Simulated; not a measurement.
MgTe:
```cif
data_Mg2Te2
_chemical_formula_sum 'Mg2 Te2'
_space_group_name_H-M_alt 'P 1'
_space_group_IT_number 1
_cell_length_a 4.57661
_cell_length_b 4.57661
_cell_length_c 7.45604
_cell_angle_alpha 90.000
_cell_angle_beta 90.000
_cell_angle_gamma 120.000
loop_
_space_group_symop_operation_xyz
  'x, y, z'
loop_
_atom_site_label
_atom_site_type_symbol
_atom_site_fract_x
_atom_site_fract_y
_atom_site_fract_z
_atom_site_occupancy
Mg1 Mg 0.66667 0.33333 0.00068 1
Mg2 Mg 0.33333 0.66667 0.50068 1
Te1 Te 0.66667 0.33333 0.62452 1
Te2 Te 0.33333 0.66667 0.12452 1
```

Relaxed with r²SCAN. 

Problem. HSE06 on this cell (PAW) gives a gap of 3.32 eV. What does r²SCAN give?

Solution. 3.16 eV.

Cost on shared cores: the r²SCAN run (SCF on a 7×7×4 mesh, then bands and DOS) roughly 120 core-seconds, the HSE06 run (SCF on 5×5×3, then a few points) very roughly 3 core-minutes; the tasks are unlike.

Space group P6_3mc (wurtzite). The cell was relaxed with r²SCAN under the symmetry of its start; of distortions, only those at the zone centre were tested. Spin–orbit coupling is left out wherever it is not named.

Potentials: the later of the program's two PAW sets.

The program is a plane-wave DFT code.
